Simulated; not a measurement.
LaSF:
```yaml
crystal:
  lattice:
    - [4.05476, 0.00000, 0.00000]
    - [0.00000, 4.05476, 0.00000]
    - [0.00000, 0.00000, 6.97069]
  atoms:
    - { symbol: La, position: [0.00000, 0.50000, 0.77004] }
    - { symbol: La, position: [0.50000, 0.00000, 0.22996] }
    - { symbol: S, position: [0.50000, 0.00000, 0.65166] }
    - { symbol: S, position: [0.00000, 0.50000, 0.34834] }
    - { symbol: F, position: [0.50000, 0.50000, 0.00000] }
    - { symbol: F, position: [0.00000, 0.00000, 0.00000] }
```

Relaxed with r²SCAN. Special points in fractions of this cell's reciprocal vectors: Γ (0.000, 0.000, 0.000); X (0.000, 0.500, 0.000); M (0.500, 0.500, 0.000); Z (0.000, 0.000, 0.500); R (0.000, 0.500, 0.500); A (0.500, 0.500, 0.500).

### Question
List the band energies nearest the valence-band maximum at these points for r²SCAN in a plane-wave PAW code.

### Answer
In eV from the valence-band maximum; about four levels below and three above (degenerate sets whole), none deeper than 8.9 eV; points with the same levels are listed once.

```tsv
k	below	above
Γ	-1.28 -1.28 -0.08 -0.08 0.00	1.87 3.17 3.70 3.70 3.70
X	-1.65 -1.65 -0.93 -0.93	3.59 3.59 3.86 3.86 3.87 3.87
M	-1.23 -1.23 -0.53 -0.53	3.58 3.58 3.77 3.77
Z	-1.17 -1.17 -0.65 -0.17 -0.17	2.42 2.59 3.71 3.71 3.71
R	-1.59 -1.59 -0.89 -0.89	3.58 3.58 3.84 3.84
A	-1.07 -1.07 -0.51 -0.51	3.60 3.60 3.73 3.73
```

Space group P4/nmm. The first step of the workflow began from a Materials Project structure, measured or hypothetical; the Crystallography Open Database files this formula in space group No. 129, but the cells were not matched. Its standing as an ambient phase is unchecked. The cell was relaxed with r²SCAN under the symmetry of its start; whether a distortion lowers the energy is not shown. Spin–orbit coupling is left out wherever it is not named.

Potentials: the later of the program's two PAW sets.
